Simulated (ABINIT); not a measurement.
ABINIT input for RbSrCl$_{3}$, PBE with JTH PAW datasets:

```
pp_dirpath "./pseudo"
pseudos "Rb.GGA_PBE-JTH.xml, Sr.GGA_PBE-JTH.xml, Cl.GGA_PBE-JTH.xml"

acell 3*1.0 angstrom
rprim
    5.696300000000     0.000000000000     0.000000000000
    0.000000000000     5.696300000000     0.000000000000
    0.000000000000     0.000000000000     5.696300000000
ntypat 3
znucl 37 38 17
natom 5
typat 1 2 3 3 3
xred
    0.500000000000     0.500000000000     0.500000000000
    0.000000000000     0.000000000000     0.000000000000
    0.500000000000     0.000000000000     0.000000000000
    0.000000000000     0.500000000000     0.000000000000
    0.000000000000     0.000000000000     0.500000000000
tolsym 1e-5
chksymtnons 0
chkprim 0

ecut 25
pawecutdg 50
pawovlp 20
ngkpt 4 4 4
nshiftk 1
shiftk 0 0 0
nband 23
occopt 7
tsmear 0.001
diemac 8
tolvrs 1e-10
nstep 90

nucefg 2
quadmom 0.276 0.305 0.0817
nucfc 1
prtwf 0
prtden 0
prteig 0
prtebands 0
prtgsr 0
```

Geometry: a computed entry of the Materials Project; it was not checked against measured cells. It is RbSrCl3 in Pm-3m; whether this form has been observed was not checked. Stability against distortions was not tested.

Each row changes or adds one setting. The quadmom values are sizes without sign and don't touch the SCF cycle. The limit is 90 steps. Cost ratios are rough, from a shared machine.  

```csv
setting typed,SCF steps,k-points,converged,rough cost ratio
as in the input,13,10,yes,about 1
diemac = 1,10,10,yes,about 1
diemac = 16,14,10,yes,about 1
diemac = 2,11,10,yes,about 1
diemac = 40,14,10,yes,about 1
diemix = 0.2,35,10,yes,2
diemix = 0.4,17,10,yes,about 1
diemix = 1.0,12,10,yes,about 1
iscf = 7,16,10,yes,about 1
kptopt = 2,13,36,yes,4
nline = 1,41,10,yes,about 1
```

Fewest SCF steps among converged rows: 10 (diemac = 1); most steps: 41 (nline = 1). Steps of different solvers differ in work.
